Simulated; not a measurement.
As:
```xyz
2
Lattice="1.8916 1.0921 3.3705 -1.8916 1.0921 3.3705 0.0000 -2.1843 3.3705" Properties=species:S:1:pos:R:3 pbc="T T T"
As     0.0000     0.0000     2.3288
As     0.0000     0.0000     7.7828
```

Relaxed with PBE+D3(BJ). Special points in fractions of this cell's reciprocal vectors: Γ (0.000, 0.000, 0.000); T (0.500, 0.500, 0.500); H2 (0.763, 0.237, 0.500); H0 (0.500, -0.237, 0.237); L (0.500, 0.000, 0.000); S0 (0.368, -0.368, 0.000); S2 (0.632, 0.000, 0.368); F (0.500, 0.000, 0.500).

Problem. List the band energies nearest the Fermi level at these points for PBE+D3(BJ) (plane waves, PAW).

Solution. In eV from the Fermi level; about four levels below and three above (degenerate sets whole), none deeper than 8.9 eV; points with the same levels are listed once.

| k | below | above |
|---|---|---|
| Γ | -5.68 -2.48 -2.16 -2.16 | 2.04 3.05 3.05 |
| T | -1.80 -1.80 -0.70 | 0.30 0.30 1.48 |
| H2 | -6.06 -5.78 -1.15 | 0.95 5.39 5.49 |
| L | -2.66 -2.49 -0.39 -0.37 | 0.19 0.82 9.37 |
| S0 | -6.40 -3.78 -3.61 | 3.23 3.55 5.11 |
| F | -6.41 -4.44 -4.36 | 1.55 5.62 6.65 |

Space group R-3m (A7 (α-As type)). Symmetry was held in the PBE+D3(BJ) relaxation. Spin–orbit coupling is left out wherever it is not named.

Potentials: the later of the program's two PAW sets.
